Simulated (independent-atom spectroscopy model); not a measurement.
Model calculation of the specular X-ray reflectivity by Parratt recursion with Névot-Croce roughness and Henke factors; no beam divergence or background; θ is the grazing angle of incidence, not 2θ. Photon energy 8047.8 eV (λ = 1.5406 Å).

**Question.** A film of La lies on GaAs (density 5.32 g/cm³, roughness 0.18 nm). What thickness, density and surface roughness give this curve?

(θ (°), log₁₀ R): (0.090, -0.05), (0.130, -0.07), (0.170, -0.10), (0.210, -0.13), (0.250, -0.19), (0.290, -0.30), (0.330, -0.57), (0.370, -1.05), (0.410, -1.28), (0.450, -1.57), (0.490, -1.90), (0.530, -1.97), (0.570, -2.14), (0.610, -2.47), (0.650, -2.57), (0.690, -2.58), (0.730, -2.81), (0.770, -3.13), (0.810, -3.10), (0.850, -3.10), (0.890, -3.38), (0.930, -3.72), (0.970, -3.60), (1.010, -3.58), (1.050, -3.88), (1.090, -4.29), (1.130, -4.09), (1.170, -4.02), (1.210, -4.33), (1.250, -4.91), (1.290, -4.58), (1.330, -4.43), (1.370, -4.74), (1.410, -5.61), (1.450, -5.09), (1.490, -4.83), (1.530, -5.09), (1.570, -6.27), (1.610, -5.63), (1.650, -5.22)

**Answer.** The curve was made with thickness 26.1 nm, density 6.12 g/cm³ and roughness 0.86 nm. In a fit the fringe spacing fixes the thickness, the fringe contrast, and the critical angle where the film's is the higher one, the density, and the decay at high angle the roughness. Three successive clear minima on this grid, from 1.25° to 1.57°, give λ/(2Δsin θ) ≈ 28 nm without a refraction correction.
